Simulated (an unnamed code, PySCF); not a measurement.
**ISn+ (SMILES [Sn+][I]): values from several kinds of calculation**

| quantity | value | level | conditions |
|---|---|---|---|
| highest occupied level | -15.56 eV | HF/def2-TZVPD, PySCF | [1] |
| highest occupied level | -12.38 eV | PBE/def2-TZVPD, PySCF | [1] |
| highest occupied level | -13.37 eV | PBE0/def2-TZVPD, PySCF | [1] |
| highest occupied level | -12.66 eV | r2SCAN/def2-TZVPD, PySCF | [1] |
| mean static polarisability | 63.6 bohr³ | HF/def2-TZVPD, PySCF | [1] |
| mean static polarisability | 64.6 bohr³ | PBE/def2-TZVPD, PySCF | [1] |
| mean static polarisability | 63.8 bohr³ | PBE0/def2-TZVPD, PySCF | [1] |
| mean static polarisability | 63.5 bohr³ | r2SCAN/def2-TZVPD, PySCF | [1] |
| orbital gap | 9.65 eV | HF/def2-TZVPD, PySCF | [1] |
| orbital gap | 3.03 eV | PBE/def2-TZVPD, PySCF | [1] |
| orbital gap | 4.69 eV | PBE0/def2-TZVPD, PySCF | [1] |
| orbital gap | 3.37 eV | r2SCAN/def2-TZVPD, PySCF | [1] |
| vertical electron affinity (to the doublet; negative means unbound) | 6.76 eV | CCSD(T)/CBS(def2-TZVPPD,def2-QZVPPD), the unnamed code | [2] |
| vertical ionisation energy (to the doublet) | 15.61 eV | CCSD(T)/CBS(def2-TZVPPD,def2-QZVPPD), the unnamed code | [2] |

[1] gas phase, geometry B3LYP-D3(BJ)/def2-TZVP. [2] geometry B3LYP-D3(BJ)/def2-TZVP (unnamed code). Frozen core, no spin-orbit coupling.

Each value carries the errors of the level beside it; levels differ from row to row.
